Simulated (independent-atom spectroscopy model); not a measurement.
Calculated for a thin film: kinematic factor at the mean atomic weight, Rutherford cross section in the laboratory frame with L'Ecuyer screening, area = atoms × cross section. Energy loss, isotope splitting and nuclear resonances are left out, resolution is ideal, and atoms about as light as the ion give no peak. Conditions: 1.5 MeV ⁴He ions, scattering angle 120°.

Q: Every element of the compound shows at least one peak. Which elements are present, and in what ratio?

| energy (keV) | relative intensity |
| --- | --- |
| 695 | 26.7 |
| 1190 | 85.2 |
| 1209 | 100.0 |

In this model the signal per atom, relative to the largest, is 0.0889 for the peak at 695, 0.852 for the peak at 1190, 1.00 for the peak at 1209.

A: CrFeO₃. Assignments: 695 O, 1190 Cr, 1209 Fe. Intensity over signal per atom gives O 26.7/0.0889 ≈ 300, Cr 85.2/0.852 ≈ 100, Fe 100.0/1.00 ≈ 100, in the ratio 3 : 1 : 1.
